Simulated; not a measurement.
Pd:
```
CELL_PARAMETERS angstrom
      2.69460     0.00000     0.00000
     -1.34730     2.33359     0.00000
      0.00000     0.00000    31.00000
ATOMIC_POSITIONS crystal
  Pd 0.33333 0.66667 0.46214
  Pd 0.66667 0.33333 0.53786
```
The layer is periodic in x and y and isolated along z.

In-plane strain on the PBE-relaxed layer, atoms relaxed; plane-wave PAW PBE. Strained cells keep their symmetry and size, so the thickness can relax, but rippling over several cells under compression is not allowed; words on stability below refer to the unstrained layer.

```tsv
strain x / y (%)	ΔE (meV/atom)	tension xx (N/m)	tension yy (N/m)	thickness (Å)	work function (eV)
-4 / -4	80.0	-11.63	-11.63	2.41	5.25
-2 / -2	…	…	…	…	…
-1 / 0	1.5	-1.58	-0.64	2.36	5.26
0 / 0	0.0	0.00	0.00	2.35	5.26
1 / 0	1.4	1.38	0.61	2.34	5.25
2 / 2	…	…	…	…	…
4 / 4	54.5	6.01	6.01	2.28	5.23
```

Some entries are withheld; supply them.


- 2 / 2, ΔE (meV/atom): 15.0
- 2 / 2, tension xx (N/m): 3.57
- 2 / 2, tension yy (N/m): 3.57
- 2 / 2, thickness (Å): 2.32
- 2 / 2, work function (eV): 5.25
- -2 / -2, ΔE (meV/atom): 18.2
- -2 / -2, tension xx (N/m): -4.95
- -2 / -2, tension yy (N/m): -4.95
- -2 / -2, thickness (Å): 2.38
- -2 / -2, work function (eV): 5.25

Space group P-3m1 (two close-packed triangular sheets, the atoms of one above hollows of the other). The layer was typed in or built on a layer type; whether it exists free-standing was not checked. The PBE relaxation kept the symmetry of its start; whether a distortion lowers the energy is not shown. The workflow began spin-polarised and lost its moments.

Potentials: the later of the program's two PAW sets.
